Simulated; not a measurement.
The relaxed structure here is a generated cell of ZrCl: the first start was made by a random draw of sites in a space group, and the end was not matched to a known phase here, so it may be hypothetical.

A relaxed structure of ZrCl. Space group P4₂/mmc (No. 131). Level of theory: PBEsol (plane waves to 420 eV, PAW, scalar-relativistic).

```cif
data_Cl2Zr2
_chemical_formula_sum 'Cl2 Zr2'
_space_group_name_H-M_alt 'P42/mmc'
_space_group_IT_number 131
_space_group_name_Hall '-P 4c 2'
_cell_length_a 3.08379
_cell_length_b 3.08379
_cell_length_c 8.41606
_cell_angle_alpha 90.000
_cell_angle_beta 90.000
_cell_angle_gamma 90.000
loop_
_atom_site_label
_atom_site_type_symbol
_atom_site_symmetry_multiplicity
_atom_site_Wyckoff_symbol
_atom_site_fract_x
_atom_site_fract_y
_atom_site_fract_z
_atom_site_occupancy
Cl1 Cl 2 e 0.00000 0.00000 0.25000 1
Zr1 Zr 2 c 0.00000 0.50000 0.00000 1
```

```yaml
volume_per_atom: 20.01 Å³
density: 5.26 g/cm³
band_gap: zero (metallic)
Density of states at the Fermi level: about 0.72 states/eV/atom (0.05 eV Fermi–Dirac broadening, 15×15×6 k-mesh)
shortest_distances: Cl–Zr 2.61 Å; Zr–Zr 3.08 Å; Cl–Cl 3.08 Å
k-mesh: 15×15×6
```

Band energies at high-symmetry points (eV from the Fermi level; labels of this space group; no spin-orbit coupling), from −5 eV up to 1.6 eV:

```tsv
point	energies
Γ	-4.61 -4.61 -4.03 -4.03 -2.96 -2.28 -1.98 -0.94
X	-4.07 -3.71 -1.11 -1.01 -0.13 0.69
M	-2.07 -2.07 -1.38 0.30 1.54
Z	-4.51 -4.51 -4.17 -4.17 -2.42 -2.42 -1.48 -1.48
R	-4.16 -3.60 -1.24 -1.12 -0.74
A	-1.76 -1.76 -0.81 -0.81
```

No spin polarisation in the result. No Hubbard U is applied.

The run could not lose the symmetry of its start, so the end can be a saddle point.

All atoms sit on sites fixed by symmetry, so only the cell could relax.
